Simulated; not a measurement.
**⁹¹Zr nuclear quadrupole resonance in Ca7ZrN6**

Cell: a computed structure from the Materials Project (it need not be an observed phase).

Space group Ibam (No. 72); a = 6.3960, b = 11.7944, c = 13.0746 Å.

| site | Wyckoff | site symmetry | x | y | z |
| --- | --- | --- | --- | --- | --- |
| Ca1 | 8j | ..m | 0.7809 | 0.4579 | 0.5000 |
| Ca5 | 16k | 1 | 0.6128 | 0.2721 | 0.8787 |
| Ca13 | 4b | 222 | 0.5000 | 0.0000 | 0.2500 |
| Zr | 4a | 222 | 0.0000 | 0.0000 | 0.2500 |
| N17 | 16k | 1 | 0.2008 | 0.8914 | 0.1707 |
| N25 | 8j | ..m | 0.3790 | 0.8430 | 0.5000 |

One atom of each set is listed; the run and its k-mesh use a cell of 28 atoms with edges of 9.37, 9.37, 9.37 Å.

Level of theory: DFT, PBE, plane waves and PAW, scalar-relativistic, 420 eV cutoff, Γ-centred 5×5×5 k-points, Fermi–Dirac smearing 0.02 eV.

⁹¹Zr: I = 5/2, Q = -176.0 mb (year-2017 value). Static lattice, zero field.

**Question.** The simulated lines lie at 5.96, 11.8 MHz. What are |C_Q|, η and |V_zz| at Zr?

**Answer.** For I = 5/2 and η = 0 the lines are 3|C_Q|/20 and twice that; η pulls their ratio below 2. Here |C_Q| = 39.3 MHz, η = 0.10 and |V_zz| = 9.24 × 10²¹ V/m². The calculation gives V_zz positive; the lines don't show the sign. The site has 4 N at 2.09 Å.

Without spin–orbit coupling (the program notes it for Zr) the gradients can shift by some per cent, and by up to a factor of two, as the program warns.

Timing: the run behind this (28 atoms in its input) took 5.8 min of wall time on 2 threads of Intel Xeon at 2.5 GHz (Skylake/Cascade Lake), with a peak memory of 1.9 GiB. The command was `dft run input.yaml --threads 2 --pin off --max-ram 5120MiB --backend cpu --events-out ev --progress --plain --runs-dir out`. The host was shared with other jobs. The program was a development build.
